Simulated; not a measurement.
SiO2 in space group P4_12_12 (No. 92; Si on 4a, O on 8b) under volume change, PBEsol in a plane-wave PAW code, shape and atoms relaxed at each volume.

| V (Å³/atom) | E − E(relaxed) (meV/atom) | P (GPa) | gap on the k-mesh (eV) |
|---|---|---|---|
| 13.460 | 5.6 | 1.44 | 5.67 |
| 13.904 | [?] | [?] | [?] |
| 14.348 | 0.6 | 0.42 | 5.60 |
| 14.791 | 0.0 | 0.00 | 5.57 |
| 15.235 | 0.5 | -0.38 | 5.54 |
| 15.679 | [?] | [?] | [?] |
| 16.123 | 4.4 | -0.99 | 5.49 |

Question: Some entries are withheld; supply them.

Answer: 
- 13.904, E − E(relaxed) (meV/atom): 2.4
- 13.904, P (GPa): 0.89
- 13.904, gap on the k-mesh (eV): 5.63
- 15.679, E − E(relaxed) (meV/atom): 2.0
- 15.679, P (GPa): -0.67
- 15.679, gap on the k-mesh (eV): 5.52

Question: What does a third-order Birch–Murnaghan fit give for V₀, B₀ and B′?

Answer: V₀ = 14.79 Å³/atom, B₀ = 13.1 GPa, B′ = 3.2.

Question: How does the gap respond to pressure near equilibrium?

Answer: dE_g/d ln V ≈ -1.0 eV, so dE_g/dP = −(dE_g/d ln V)/B₀ ≈ 73 meV/GPa (for the gap sampled on this mesh).

The cell was relaxed with PBEsol under the symmetry of its start; of distortions, only those at the zone centre were tested.

Potentials: the later of the program's two PAW sets.
